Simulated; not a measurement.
Calculated contact hyperfine fields for K₂CoP₂H₆O₈

Cell: a computed structure from the Materials Project (it need not be an observed phase), taken as it stands.

Space group C2/m (No. 12); a = 12.8305, b = 5.3664, c = 7.4677 Å, β = 114.92°.

| site | Wyckoff | site symmetry | x | y | z |
| --- | --- | --- | --- | --- | --- |
| K | 4i | m | 0.1653 | 0.0000 | 0.2852 |
| Co | 2d | 2/m | 0.5000 | 0.0000 | 0.5000 |
| H4 | 4i | m | 0.2624 | 0.0000 | 0.8804 |
| H6 | 8j | 1 | 0.5281 | 0.8504 | 0.8442 |
| P | 4i | m | 0.1454 | 0.0000 | 0.7391 |
| O12 | 4i | m | 0.0734 | 0.0000 | 0.8602 |
| O14 | 4i | m | 0.4826 | 0.0000 | 0.7800 |
| O16 | 8j | 1 | 0.6329 | 0.2627 | 0.6154 |

One atom of each set is listed; the run and its k-mesh use a cell of 19 atoms with edges of 6.95, 6.95, 7.47 Å.

All values are calculated (DFT, PBE, plane waves and PAW, scalar-relativistic, collinear spin, 420 eV cutoff, Γ-centred 4×4×3 k-points, Fermi–Dirac smearing 0.02 eV), not measured. Start moments as typed (μB): 3 on each Co, none on the rest.

B_c = (2μ₀/3)μB(ρ↑ − ρ↓), with the spin density averaged over the Thomson radius around the nucleus, 7.77 T per e/Å³, positive along the up direction of the run. The valence column is what the valence and semicore waves of the PAW files give as listed; the rest comes from solving these waves and the inner shells again in each spin's potential.

Task: What moments and contact fields does each site carry?

Result: The cell's net moment is 3.00 μB; the site moments, counted in spheres around the atoms, add up to 2.74 μB, and the difference lies between the spheres. One atom of each set is listed.

| site | m (μB) | B_c (T) | valence column (T) | rest (T) |
| --- | --- | --- | --- | --- |
| K | 0.00 | 0.0 | 0.0 | 0.0 |
| Co | 2.53 | -23.6 | 29.4 | -53.0 |
| H4 | 0.00 | 0.2 | 0.2 | 0.0 |
| H6 | 0.00 | 0.0 | 0.0 | 0.0 |
| P | 0.00 | 0.4 | 0.3 | 0.0 |
| O12 | 0.00 | 0.1 | 0.1 | 0.0 |
| O14 | 0.02 | 3.3 | 3.7 | -0.4 |
| O16 | 0.04 | 4.1 | 4.5 | -0.4 |

On Co the field amounts to -9.3 T per μB of the site's moment: core polarisation sets it against the moment.

All moments on Co are parallel here (one such atom a cell), as the cell imposes; many such compounds order antiparallel, where fields on atoms that lie between magnetic neighbours largely cancel. The magnetic order is the one that the run reached from its start moments, not necessarily the measured one. Semilocal functionals underestimate core polarisation, so for a given moment the contact field on a magnetic ion comes out too small, by up to a factor of two. Orbital and dipolar fields are left out; they are small for half-filled shells and for d³ or d⁸ ions in regular octahedra, but can rival the contact field on other open-shell ions, and on Co(II) among six neighbours they can exceed it. Fields under about 2 T can be off by more than a tenth.

Timing: the run behind this (19 atoms in its input) needed 78 s (wall time) on one thread of Arm Neoverse V2. The command was `dft run input.yaml --threads 1 --pin off --max-ram 3072MiB --backend cpu --events-out ev --progress --plain --runs-dir out`. The host was shared with other jobs. The program was a development build.
